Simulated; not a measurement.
Geometry optimisation: input, command and trajectory.

```yaml
crystal:
  lattice:
    - [6.9256262881, 0.0, 0.0]
    - [-3.4628131441, 5.9977683026, 0.0]
    - [0.0, 0.0, 4.462547939]
  atoms:
    - { symbol: Na, position: [0.5719041094, 0.0, 0.0] }
    - { symbol: Na, position: [0.4280958906, 0.4280958906, 0.0] }
    - { symbol: Na, position: [0.0, 0.5719041094, 0.0] }
    - { symbol: Ga, position: [0.2399376925, 0.0, 0.5] }
    - { symbol: Ga, position: [0.7600623075, 0.7600623075, 0.5] }
    - { symbol: Ga, position: [0.0, 0.2399376925, 0.5] }
    - { symbol: Au, position: [0.0, 0.0, 0.0] }
    - { symbol: Au, position: [0.3333333333, 0.6666666667, 0.5] }
    - { symbol: Au, position: [0.6666666667, 0.3333333333, 0.5] }
basis:
  ecutwfc: 420
kpoints:
  mp_grid: { grid: [6, 6, 8] }
hamiltonian:
  xc: pbe
scf:
  occupations: { method: gaussian, width: 0.1 }
output:
  forces: true
  stress: true
  eigenvalues: true
  write_density: true
  write_potential: true
  elf: true
  volumetric_format: npy
relax:
  adjacent_minimum: "off"
  f_tol: 0.025
  max_steps: 70
  cell: { stress_tol: 0.12 }
```

```bash
dft run input.yaml --threads 2 --pin off --max-ram 5120MiB --backend cpu --events-out ev --progress --plain --runs-dir out
```

Theory: DFT PBE, scalar-relativistic, plane waves, PAW.

Of 3 frames 3 are shown, positions in Å and forces in eV/Å; the SCF threshold varies from step to step. Steps run on the plane waves of an earlier cell, with a Pulay correction in the pressure. The basis is chosen afresh for the last frame, the zero of the energies, and can be on the way; energy and pressure step there, also at an unchanged geometry.

```xyz
9
Lattice="6.9256 0.0000 0.0000 -3.4628 5.9978 0.0000 0.0000 0.0000 4.4625" Properties=species:S:1:pos:R:3:forces:R:3 pbc="T T T" step=1 free_energy_over_end_meV_per_atom=0.40 pressure_GPa=-0.03
Na    3.9608    0.0000    0.0000    0.0020    0.0000    0.0000
Na    1.4824    2.5676    0.0000   -0.0010   -0.0020    0.0000
Na   -1.9804    3.4301    0.0000   -0.0010    0.0020    0.0000
Ga    1.6617    0.0000    2.2313    0.1190    0.0000    0.0000
Ga    2.6320    4.5587    2.2313   -0.0590   -0.1030    0.0000
Ga   -0.8309    1.4391    2.2313   -0.0590    0.1030    0.0000
Au    0.0000    0.0000    0.0000    0.0000    0.0000    0.0000
Au    0.0000    3.9985    2.2313    0.0000    0.0000    0.0000
Au    3.4628    1.9993    2.2313    0.0000    0.0000    0.0000
9
Lattice="6.9304 0.0000 0.0000 -3.4652 6.0019 0.0000 0.0000 0.0000 4.4560" Properties=species:S:1:pos:R:3:forces:R:3 pbc="T T T" step=2 free_energy_over_end_meV_per_atom=0.00 pressure_GPa=0.01
Na    3.9688    0.0000    0.0000    0.0080    0.0000    0.0000
Na    1.4808    2.5648    0.0000   -0.0040   -0.0070    0.0000
Na   -1.9844    3.4371    0.0000   -0.0040    0.0070    0.0000
Ga    1.6817    0.0000    2.2280    0.0020    0.0000    0.0000
Ga    2.6243    4.5455    2.2280   -0.0010   -0.0020    0.0000
Ga   -0.8409    1.4564    2.2280   -0.0010    0.0020    0.0000
Au    0.0000    0.0000    0.0000    0.0000    0.0000    0.0000
Au    0.0000    4.0013    2.2280    0.0000    0.0000    0.0000
Au    3.4652    2.0006    2.2280    0.0000    0.0000    0.0000
9
Lattice="6.9304 0.0000 0.0000 -3.4652 6.0019 0.0000 0.0000 0.0000 4.4560" Properties=species:S:1:pos:R:3:forces:R:3 pbc="T T T" step=3 free_energy_over_end_meV_per_atom=0.00 pressure_GPa=0.01
Na    3.9688    0.0000    0.0000    0.0080    0.0000    0.0000
Na    1.4808    2.5648    0.0000   -0.0040   -0.0070    0.0000
Na   -1.9844    3.4371    0.0000   -0.0040    0.0070    0.0000
Ga    1.6817    0.0000    2.2280    0.0020    0.0000    0.0000
Ga    2.6243    4.5455    2.2280   -0.0010   -0.0020    0.0000
Ga   -0.8409    1.4564    2.2280   -0.0010    0.0020    0.0000
Au    0.0000    0.0000    0.0000    0.0000    0.0000    0.0000
Au    0.0000    4.0013    2.2280    0.0000    0.0000    0.0000
Au    3.4652    2.0006    2.2280    0.0000    0.0000    0.0000
```

The run took 120 s on 2 threads of Arm Neoverse V1, with other jobs on the host, peak memory 0.7 GiB.

Spin–orbit coupling is left out, which can shift energies with elements as heavy as these.